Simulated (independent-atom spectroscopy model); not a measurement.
Sr₃NdFe₂O₈: ion backscattering

Material: Sr₃NdFe₂O₈, density 5.619 g/cm³ (from a DFT-relaxed cell). Simulated ion backscattering from a thin film (Rutherford cross sections with L'Ecuyer screening, mean atomic weights, no energy loss or resonances); ideal resolution, and atoms about as light as the ion give no peak.

Conditions: 1.5 MeV ⁴He ions, scattering angle 170°.

```csv
energy (keV),assignment,relative intensity,kinematic factor,cross section (b/sr)
544,O,10.5,0.3625,0.132
1128,Fe,31.1,0.7520,1.56
1251,Sr,100.0,0.8340,3.33
1344,Nd,82.7,0.8957,8.28
```

Task: How do the shares of the listed intensity compare with the atomic fractions?

Result: Sr: 44.6 % of the intensity, 21.4 % of the atoms; Nd: 36.9 % of the intensity, 7.1 % of the atoms; Fe: 13.9 % of the intensity, 14.3 % of the atoms; O: 4.7 % of the intensity, 57.1 % of the atoms. The Rutherford cross section grows roughly as Z².
